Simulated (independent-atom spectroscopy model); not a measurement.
**TbMgAu: electron-excited X-ray lines**

Material: TbMgAu, density 9.307 g/cm³ (from a DFT-relaxed cell). Calculated thin-foil intensities (RBEB ionisation, xraylib yields and rates) for an ideal detector. Only a fixed set of main lines is modelled (Kα, Kβ; from Sc Lℓ, Lη, Lα, Lβ1-4,6,15, Lγ1-3; from Gd Mα and Mβ, which are rough), and Siegbahn partners within 80 eV are merged at their weighted mean. Lines under 0.5 % are left out.

Input settings:

```yaml
task: "edx"
elements: ["Tb", "Mg", "Au"]
counts: [1, 1, 1]
density: 9.307   # g/cm^3
beam_energy: 100.0   # keV
range_end: 40   # keV
```

Conditions: 100 keV beam, spectrum up to 40 keV.

```
energy (keV)  assignment  relative intensity
       1.239    Tb Mα1,2                40.5
       1.254    Mg Kα1,2                51.1
       1.272       Tb Mβ                15.7
       2.121    Au Mα1,2               100.0
       2.203       Au Mβ                53.6
       5.546       Tb Lℓ                 2.4
       6.269    Tb Lα1,2                56.5
       6.284       Tb Lη                0.67
       6.940      Tb Lβ4                 4.8
       6.977      Tb Lβ1                24.8
       7.097      Tb Lβ3                 6.8
       7.116      Tb Lβ6                0.55
       7.367   Tb Lβ2,15                 9.5
       8.105      Tb Lγ1                 4.3
       8.413    Tb Lγ2,3                 2.8
       8.494       Au Lℓ                 2.9
       9.628      Au Lα2                 5.8
       9.713      Au Lα1                51.0
      10.309       Au Lη                0.53
      11.160      Au Lβ6                0.70
      11.205      Au Lβ4                 2.5
      11.443      Au Lβ1                19.7
      11.583   Au Lβ2,15                10.6
      11.610      Au Lβ3                 2.9
      13.382      Au Lγ1                 3.9
      13.709      Au Lγ2                0.64
      13.807      Au Lγ3                0.79
```

Task: How do the shares of the listed intensity compare with the atomic fractions?

Result: Au: 53.7 % of the intensity, 33.3 % of the atoms; Tb: 35.6 % of the intensity, 33.3 % of the atoms; Mg: 10.7 % of the intensity, 33.3 % of the atoms. Ionisation cross sections and fluorescence yields differ from line to line.
